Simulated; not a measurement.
A run. Input:

Input:
```yaml
crystal:
  lattice:
    - [0.0, 2.295879, 2.295879]
    - [2.295879, 0.0, 2.295879]
    - [2.295879, 2.295879, 0.0]
  atoms:
    - { symbol: P, position: [0.75, 0.75, 0.75] }
    - { symbol: B, position: [0.0, 0.0, 0.0] }
kpoints:
  mp_grid: { grid: [9, 9, 9] }
basis: { xc_grid: 2 }
hamiltonian:
  xc: pbe
  pseudopotentials: { kind: paw }
scf:
  occupations: { method: gaussian, width: 0.05 }
relax:
  f_tol: 0.02
  max_steps: 150
  cell: {}
output: { eigenvalues: true }
```

Output (shortened):

```
Pseudopotential: P, paw, valence charge 5
Pseudopotential: B, paw, valence charge 3
Functional definition: PBE
Crystal: 2 atoms, lattice volume = 24.203 Å³
Basis set: ecut = 420 eV, 459 PW (Γ), exchange–correlation on 48×48×48 points (8 copies of the dense FFT grid, shifted against one another)
Bands: 8, of which v1, the nominal top of the filled ones, is band 4 counted from 1 (3 counted from 0)
Symmetry: 24 space group operations
Space group: F-43m (ITA 216), of the structure as read, at distance tolerance 2.9e-5 Å
k-points: 35 of 729 (time reversal used)
SCF iter   1: F=—  HF=-912.436985 eV  |F-HF|=—  |Δ(HF+E_count)|=         —  Δρ=1.54e-3  dr2=5.60e-4  ethr=1.77e-3  ⟨swp⟩=6.0  Hψ=2567  notcnv=0
preconditioner: auto → none
SCF iter   2: F=—  HF=-912.437089 eV  |F-HF|=—  |Δ(HF+E_count)|=   1.04e-4  Δρ=8.96e-4  dr2=2.04e-4  ethr=7.00e-6  ⟨swp⟩=2.2  Hψ=715  notcnv=0
SCF iter   3: F=—  HF=-912.437043 eV  |F-HF|=—  |Δ(HF+E_count)|=   4.59e-5  Δρ=4.03e-4  dr2=1.96e-5  ethr=2.55e-6  ⟨swp⟩=2.1  Hψ=396  notcnv=0
SCF iter   4: F=—  HF=-912.437063 eV  |F-HF|=—  |Δ(HF+E_count)|=   2.04e-5  Δρ=1.52e-4  dr2=7.29e-6  ethr=2.45e-7  ⟨swp⟩=2.0  Hψ=421  notcnv=0
SCF iter   5: F=—  HF=-912.437061 eV  |F-HF|=—  |Δ(HF+E_count)|=   1.80e-6  Δρ=5.62e-5  dr2=1.00e-6  ethr=9.11e-8  ⟨swp⟩=1.8  Hψ=360  notcnv=0
SCF iter   6: F=-912.437061 eV  HF=-912.437061 eV  |F-HF|=7.22e-8  |Δ(HF+E_count)|=   2.64e-7  Δρ=1.77e-5  dr2=9.91e-8  ethr=1.25e-9  ⟨swp⟩=4.0  Hψ=1591  notcnv=0
SCF 1 converged in 6 iterations: F = -912.437061 eV  dr2 = 9.91e-8
relax step   1: F+E_penalty+E_count = -912.43706114 eV  Δ(F+E_penalty+E_count) = +0.000e0 eV  max|allowed force component| = 3.423e-16 eV/Å  Δτ_max = 0.0000 Å  P = -4.358 GPa  Ω = 24.203 Å³  (6 SCF iters, dr2 threshold 1.00e-7 eV, accepted)
Crystal: 2 atoms, lattice volume = 23.815 Å³
iter 1 solved again at ethr=2.89e-5 eV; its pass at ethr=3.10e-3 eV (dr2=2.32e-3 eV) is discarded
SCF iter   1: F=—  HF=-912.445775 eV  |F-HF|=—  |Δ(HF+E_count)|=         —  Δρ=2.71e-3  dr2=2.35e-3  ethr=2.89e-5  ⟨swp⟩=2.0  Hψ=2641  notcnv=0
preconditioner: auto → none
SCF iter   2: F=—  HF=-912.445048 eV  |F-HF|=—  |Δ(HF+E_count)|=   7.27e-4  Δρ=6.61e-4  dr2=1.24e-4  ethr=2.89e-5  ⟨swp⟩=2.6  Hψ=460  notcnv=0
SCF iter   3: F=—  HF=-912.445018 eV  |F-HF|=—  |Δ(HF+E_count)|=   2.98e-5  Δρ=2.35e-4  dr2=1.48e-5  ethr=1.55e-6  ⟨swp⟩=2.0  Hψ=420  notcnv=0
SCF iter   4: F=—  HF=-912.445018 eV  |F-HF|=—  |Δ(HF+E_count)|=   5.91e-7  Δρ=4.16e-5  dr2=2.34e-7  ethr=1.85e-7  ⟨swp⟩=2.0  Hψ=420  notcnv=0
SCF iter   5: F=-912.445018 eV  HF=-912.445018 eV  |F-HF|=8.32e-10  |Δ(HF+E_count)|=   2.60e-7  Δρ=2.41e-6  dr2=6.53e-10  ethr=2.50e-9  ⟨swp⟩=6.4  Hψ=1577  notcnv=0
SCF 2 converged in 5 iterations: F = -912.445018 eV  dr2 = 6.53e-10
relax step   2: F+E_penalty+E_count = -912.44501802 eV  Δ(F+E_penalty+E_count) = -7.957e-3 eV  max|allowed force component| = 1.052e-16 eV/Å  Δτ_max = 0.0000 Å  P = -1.920 GPa  Ω = 23.815 Å³  energy of the carried Pulay correction = +3.002e-4 eV  (5 SCF …
Crystal: 2 atoms, lattice volume = 23.517 Å³
iter 1 solved again at ethr=1.80e-5 eV; its pass at ethr=3.10e-3 eV (dr2=1.44e-3 eV) is discarded
SCF iter   1: F=—  HF=-912.447448 eV  |F-HF|=—  |Δ(HF+E_count)|=         —  Δρ=2.16e-3  dr2=1.46e-3  ethr=1.80e-5  ⟨swp⟩=1.8  Hψ=2547  notcnv=0
preconditioner: auto → none
SCF iter   2: F=—  HF=-912.446996 eV  |F-HF|=—  |Δ(HF+E_count)|=   4.52e-4  Δρ=5.18e-4  dr2=7.45e-5  ethr=1.80e-5  ⟨swp⟩=2.4  Hψ=439  notcnv=0
SCF iter   3: F=—  HF=-912.446978 eV  |F-HF|=—  |Δ(HF+E_count)|=   1.89e-5  Δρ=1.85e-4  dr2=8.97e-6  ethr=9.32e-7  ⟨swp⟩=2.0  Hψ=421  notcnv=0
SCF iter   4: F=-912.446977 eV  HF=-912.446977 eV  |F-HF|=1.35e-7  |Δ(HF+E_count)|=   3.23e-7  Δρ=3.26e-5  dr2=1.40e-7  ethr=2.50e-9  ⟨swp⟩=4.7  Hψ=1781  notcnv=0
SCF 3 converged in 4 iterations: F = -912.446977 eV  dr2 = 1.40e-7
relax step   3: F+E_penalty+E_count = -912.44697736 eV  Δ(F+E_penalty+E_count) = -1.959e-3 eV  max|allowed force component| = 9.714e-17 eV/Å  Δτ_max = 0.0000 Å  P = +0.083 GPa  Ω = 23.517 Å³  energy of the carried Pulay correction = +5.332e-4 eV  (4 SCF …
Crystal: 2 atoms, lattice volume = 23.529 Å³
iter 1 solved again at ethr=2.99e-8 eV; its pass at ethr=3.10e-3 eV (dr2=2.39e-6 eV) is discarded
SCF iter   1: F=—  HF=-912.446971 eV  |F-HF|=—  |Δ(HF+E_count)|=         —  Δρ=9.27e-5  dr2=2.42e-6  ethr=2.99e-8  ⟨swp⟩=1.5  Hψ=2507  notcnv=0
preconditioner: auto → none
SCF iter   2: F=—  HF=-912.446971 eV  |F-HF|=—  |Δ(HF+E_count)|=   3.86e-7  Δρ=2.26e-5  dr2=1.12e-7  ethr=2.99e-8  ⟨swp⟩=2.3  Hψ=408  notcnv=0
SCF iter   3: F=-912.446971 eV  HF=-912.446971 eV  |F-HF|=1.85e-9  |Δ(HF+E_count)|=   3.31e-8  Δρ=7.87e-6  dr2=1.07e-8  ethr=2.16e-10  ⟨swp⟩=5.5  Hψ=1349  notcnv=0
SCF 4 converged in 3 iterations: F = -912.446971 eV  dr2 = 1.07e-8
relax step   4: F+E_penalty+E_count = -912.44697100 eV  Δ(F+E_penalty+E_count) = +6.359e-6 eV  max|allowed force component| = 5.089e-17 eV/Å  Δτ_max = 0.0000 Å  P =  0.000 GPa  Ω = 23.529 Å³  energy of the carried Pulay correction = +5.239e-4 eV  (3 SCF …
Crystal: 2 atoms, lattice volume = 23.529 Å³
iter 1 solved again at ethr=1.57e-6 eV; its pass at ethr=3.10e-3 eV (dr2=1.26e-4 eV) is discarded
SCF iter   1: F=—  HF=-912.446509 eV  |F-HF|=—  |Δ(HF+E_count)|=         —  Δρ=5.22e-5  dr2=8.13e-8  ethr=1.57e-6  ⟨swp⟩=2.2  Hψ=3339  notcnv=0
preconditioner: auto → none
SCF iter   2: F=—  HF=-912.446510 eV  |F-HF|=—  |Δ(HF+E_count)|=   4.62e-7  Δρ=2.68e-5  dr2=2.10e-8  ethr=1.02e-9  ⟨swp⟩=2.1  Hψ=428  notcnv=0
SCF iter   3: F=—  HF=-912.446510 eV  |F-HF|=—  |Δ(HF+E_count)|=   1.32e-7  Δρ=6.45e-6  dr2=3.13e-9  ethr=2.62e-10  ⟨swp⟩=2.0  Hψ=423  notcnv=0
SCF iter   4: F=—  HF=-912.446510 eV  |F-HF|=—  |Δ(HF+E_count)|=   6.60e-9  Δρ=7.13e-7  dr2=5.08e-11  ethr=3.91e-11  ⟨swp⟩=2.0  Hψ=396  notcnv=0
SCF iter   5: F=-912.446510 eV  HF=-912.446510 eV  |F-HF|=2.61e-12  |Δ(HF+E_count)|=  8.90e-11  Δρ=1.27e-7  dr2=4.03e-12  ethr=1.00e-12  ⟨swp⟩=6.9  Hψ=1494  notcnv=0
SCF 5 converged in 5 iterations: F = -912.446510 eV  dr2 = 4.03e-12
relax step   5: F+E_penalty+E_count = -912.44650973 eV  Δ(F+E_penalty+E_count) = +4.613e-4 eV  max|allowed force component| = 6.939e-17 eV/Å  Δτ_max = 0.0000 Å  P = -0.026 GPa  Ω = 23.529 Å³  stress off target by 2.61e-2 GPa  SCF on the basis re-selected at …
basis re-selected at this cell: Δ(F+E_penalty+E_count) = +4.613e-4 eV, ΔP = -0.026 GPa vs the last step
the relaxation is at rest under the 24 symmetry operations that the run kept from its start: a minimum is not shown …
SCF converged after 5 iterations
Stability not checked: this state was not tested for a lower state beside it, because too few of the mixer's solves of this state at the end of the SCF gave a …
Free energy (F): -912.446510 eV
Harris-Foulkes:  -912.446510 eV  (|F-HF|=2.61e-12)
Internal energy: -912.446510 eV  (E = F + TS)
E sigma→0 (E₀):  -912.446510 eV
Fermi energy:    9.802811 eV
--- Per-component energies (eV) ---
  E_band       = 21.632226
  E_kinetic    = 121.349395
  E_local      = -68.413471  (includes V_loc(G=0)·N_el)
  E_nonlocal   = 44.979694
  E_hartree    = 17.143350
  E_xc         = -94.741276
  E_vxc        = -100.377928  (∫ρ·V_xc dr)
  E_paw        = -647.945046  (= ΣΔE_a)
  E_vpaw       = -10.192174  (= ΣTr[D̂ρ^β])
  E_aug_tail   = 0.000000  (compensation charges beyond the density's cutoff)
  E_ewald      = -284.819157
  E_smearing   =  0.000000  (= −TS)
  E_closure    =  0.000000  (closes the sum)
  Σ components = -912.446510   (vs F -912.446510, Δ=0.00e0)
  [band-id]    e_kinetic+e_local+e_nonlocal+2·e_hartree+e_vxc+e_vpaw+e_augmentation_tail = 21.632218   (vs E_band 21.632226, Δ=-7.74e-6)
--- Forces (eV/Å), atoms counted from 1 ---
  atom   1  P      0.00000000     0.00000000     0.00000000
  atom   2  B      0.00000000     0.00000000     0.00000000
  max |Σ_I F_I| component: 1.09e-16 eV/Å
--- Stress (GPa, compression-positive) ---
       -0.026063       0.000000       0.000000
        0.000000      -0.026063       0.000000
        0.000000       0.000000      -0.026063
  P = ⅓ Tr σ = -0.0261 GPa (-0.261 kbar)
--- Band table (eV; the first three rows and the last of 35) ---
  k-point 0: bands = ["-6.2257", "9.1682", "9.1682", "9.1682", "12.5617", "12.5617", "12.5617", "16.4324"]
  k-point 1: bands = ["-6.0048", "7.6338", "8.8185", "8.8185", "13.0337", "13.0452", "13.0452", "17.0767"]
  k-point 2: bands = ["-5.3533", "5.0079", "8.2003", "8.2003", "13.1586", "13.8009", "13.8009", "18.4157"]
  k-point 34: bands = ["-1.4197", "1.2933", "3.3833", "4.2910", "14.1612", "15.2568", "16.1031", "18.1084"]
--- Relaxed structure (4 steps of the walk, 4 accepted, 1 SCFs on fresh bases) ---
  F+E_penalty+E_count = -912.44650973 eV   max|allowed force component| = 6.939e-17 eV/Å   (the final SCF, on the basis selected at the relaxed cell)
  cell:  # Å, volume = 23.5291 Å³
    - [0.0, 2.2743563326947247, 2.2743563326947247]
    - [2.2743563326947247, 0.0, 2.2743563326947247]
    - [2.2743563326947247, 2.2743563326947247, 0.0]
  atoms:
    - { symbol: P, position: [0.7500000000000001, 0.7500000000000001, 0.7500000000000001] }
    - { symbol: B, position: [0.0, 0.0, 0.0] }
```

Cost: roughly 6 core-seconds on shared cores.

The PBE relaxation kept the symmetry of its start.

Potentials: the later of the program's two PAW sets.

The program is a plane-wave DFT code.
